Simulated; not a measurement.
K2TeOF4 in space group Cmcm (No. 63; Pearson symbol oS32) under volume change, r²SCAN in a plane-wave PAW code, shape and atoms relaxed at each volume.

| V (Å³/atom) | E − E(relaxed) (meV/atom) | P (GPa) | gap on the k-mesh (eV) |
|---|---|---|---|
| 15.925 | 12.1 | 2.80 | 5.36 |
| 16.450 | 4.9 | 1.64 | 5.41 |
| 16.975 | … | … | … |
| 17.500 | 0.0 | 0.00 | 5.50 |
| 18.025 | … | … | … |
| 18.550 | 3.3 | -0.88 | 5.55 |
| 19.075 | 6.5 | -1.05 | 5.59 |

Question: Complete the blanks.

Answer: 
- 18.025, E − E(relaxed) (meV/atom): 0.9
- 18.025, P (GPa): -0.53
- 18.025, gap on the k-mesh (eV): 5.53
- 16.975, E − E(relaxed) (meV/atom): 1.1
- 16.975, P (GPa): 0.72
- 16.975, gap on the k-mesh (eV): 5.47

Question: What does a third-order Birch–Murnaghan fit give for V₀, B₀ and B′?

Answer: V₀ = 17.51 Å³/atom, B₀ = 19.4 GPa, B′ = 9.5.

Question: How does the gap respond to pressure near equilibrium?

Answer: dE_g/d ln V ≈ 1.2 eV, so dE_g/dP = −(dE_g/d ln V)/B₀ ≈ -63 meV/GPa (for the gap sampled on this mesh).

The first step of the workflow began from a Materials Project structure, measured or hypothetical; the Crystallography Open Database files this formula in space group No. 63, but the cells were not matched. Whether it is the stable phase at ambient conditions was not checked. Symmetry was held in the r²SCAN relaxation; whether a distortion lowers the energy is not shown. Scalar-relativistic: spin–orbit coupling is off unless named, which matters more the heavier the elements.

Potentials: the later of the program's two PAW sets.
